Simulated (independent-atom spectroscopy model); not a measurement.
## Angle-resolved photoemission from 3 nm Nb on GaN

Model calculation of the angle-resolved photoelectron peak ratio of a uniform film on a substrate, with effective attenuation lengths from TPP-2M inelastic mean free paths (nominal band gaps) corrected for elastic scattering by the single-scattering albedo, Dirac-Hartree-Slater cross sections, magic-angle geometry in the dipole approximation. Angles are from the surface normal. Film Nb (8.5 g/cm³) on GaN (6.15 g/cm³), photon energy 9251.7 eV, peaks Nb 2p3/2 (film) and Ga 2s (substrate).

Attenuation lengths: 7.89 nm for the film peak in the film, 8.98 nm for the substrate peak in the film and 9.61 nm in the substrate.

The ratio is R = R∞·[1 − exp(−d/(L_f cos θ))]/exp(−d/(L_s cos θ)), with L_f and L_s the first two lengths and R∞ = 2.298 the ratio of the bulk signals, which holds the third.

| emission angle (°) | film/substrate ratio |
| --- | --- |
| 0 | 1.02 |
| 10 | 1.03 |
| 20 | 1.09 |
| 30 | 1.20 |
| 40 | 1.39 |
| 45 | 1.53 |
| 50 | 1.73 |
| 55 | 1.99 |
